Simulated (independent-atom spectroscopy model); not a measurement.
**Photoelectron survey of HoAs**

Material: HoAs, density 8.298 g/cm³ (from a cell in the Crystallography Open Database). Peak areas are calculated for a homogeneous solid (computed cross sections, dipole angular factors, TPP-2M paths, tabulated binding energies of the elements, no chemical shifts). The TPP-2M gap parameter is set to 0, which shortens the paths if the solid is an insulator. At this photon energy non-dipole terms are ignored and TPP-2M is extrapolated. Listed are full shells bound by more than 14 eV, with kinetic energy above 150 eV and area above 1 % of the strongest (a doublet is listed only if both partners pass the cuts on binding and kinetic energy, and then whole if its stronger partner passes 1 %); Auger lines and the 2s levels of N, O and F are left out, and shallow levels are bands in real solids.

Conditions: photon energy 5414.7 eV, 60° between source and analyser.

```csv
binding energy (eV),assignment,relative intensity
24.1,Ho 5p3/2,3.7
30.8,Ho 5p1/2,2.2
41.7,As 3d,1.2
49.3,Ho 5s,2.5
141.2,As 3p3/2,7.2
146.2,As 3p1/2,3.9
160.0,Ho 4d,33.4
204.7,As 3s,8.4
308.2,Ho 4p3/2,28.4
343.5,Ho 4p1/2,15.6
432.4,Ho 4s,14.2
1323.6,As 2p3/2,45.7
1351.0,Ho 3d5/2,88.6
1359.1,As 2p1/2,24.6
1392.0,Ho 3d3/2,64.6
1527.0,As 2s,42.2
1741.0,Ho 3p3/2,100.0
1923.0,Ho 3p1/2,51.7
2128.0,Ho 3s,38.9
```

Task: How do the shares of the listed intensity compare with the atomic fractions?

Result: Ho: 76.9 % of the intensity, 50.0 % of the atoms; As: 23.1 % of the intensity, 50.0 % of the atoms. Subshell cross sections and mean free paths differ from peak to peak.
